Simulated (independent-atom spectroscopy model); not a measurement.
## Electron backscattering and penetration of Fe₇O₈

Material: Fe₇O₈, density 5.193 g/cm³ (from a DFT-relaxed cell). Monte Carlo simulation with 6000 electron tracks, free-atom Dirac elastic cross sections and the Joy-Luo stopping power; no straggling, secondaries or channelling.

Input settings:

```yaml
task: "sem"
elements: ["Fe", "O"]
counts: [7, 8]
density: 5.193   # g/cm^3
beam_energy: [5, 7, 20]   # keV
tilt: 0   # deg
```

Beam tilt 0° from the normal.

```
beam (keV)  backscatter coefficient  mean exit energy / beam energy  depth holding 99 % of tracks (nm)  median deposition depth (nm)  radius holding 90 % of exits (nm)
         5                     0.24                            0.66                                170                            56                                 94
         7                     0.23                            0.65                                290                            98                                170
        20                     0.23                            0.66                               1700                           570                               1000
```

Run: 1.1 s of CPU time on 1 thread of Intel(R) Xeon(R) Processor @ 2.60GHz (shared host), peak memory 0.87 GiB.
